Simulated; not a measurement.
InSn₂Sb (R3m), relaxed and computed with several functionals (plane waves, PAW).

| functional | a (Å) | c (Å) | V (Å³/atom) | ΔH_f (eV/atom) |
|---|---|---|---|---|
| PBEsol | [?] | [?] | [?] | [?] |
| r²SCAN | 4.685 | 22.655 | 35.88 | 0.01 |
| PBE | 4.742 | 22.957 | 37.26 | 0.04 |

Task: What belongs in the gaps?

Result: 
- PBEsol, a (Å): 4.662
- PBEsol, c (Å): 22.472
- PBEsol, V (Å³/atom): 35.24
- PBEsol, ΔH_f (eV/atom): 0.09

Typed or built starts, not in the databases checked: InSn2Sb, R3m (In on 3a, Sb on 3a, Sn on 3a, Sn on 3a). All cells were relaxed under the symmetry of their starts (and spin orders); stability against distortions was not tested throughout. Scalar-relativistic: spin–orbit coupling is off unless named, which matters more the heavier the elements.

Potentials: the earlier of the program's two PAW sets. The files were generated under PBE; for other functionals the program regenerates the frozen cores, and for LDA and PBEsol the local potential too.

The program is a plane-wave DFT code.

Formation energies count from the lowest solids of the elements computed at the same level, not from gases.
